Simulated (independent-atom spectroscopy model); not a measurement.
B: electron backscattering and penetration

Material: B, density 2.452 g/cm³ (from a cell in the Crystallography Open Database). Simulated by single-scattering Monte Carlo in a thick homogeneous target (6000 tracks per energy, so values carry statistical noise): Dirac partial-wave elastic cross sections of free atoms and continuous slowing down by the Joy-Luo formula, without straggling or secondary electrons. Tracks are followed down to 3 % of the beam energy or 100 eV, whichever is larger.

Beam tilt 0° from the normal.

```csv
beam (keV),backscatter coefficient,mean exit energy / beam energy,depth holding 99 % of tracks (nm),median deposition depth (nm),radius holding 90 % of exits (nm)
25,0.04,0.54,5400,2700,3500
30,0.03,0.55,7400,3700,4900
50,0.03,0.52,18000,9200,12000
```

Run: 2.3 s of CPU time on 1 thread of Intel(R) Xeon(R) Processor @ 2.60GHz (shared host), peak memory 0.87 GiB.
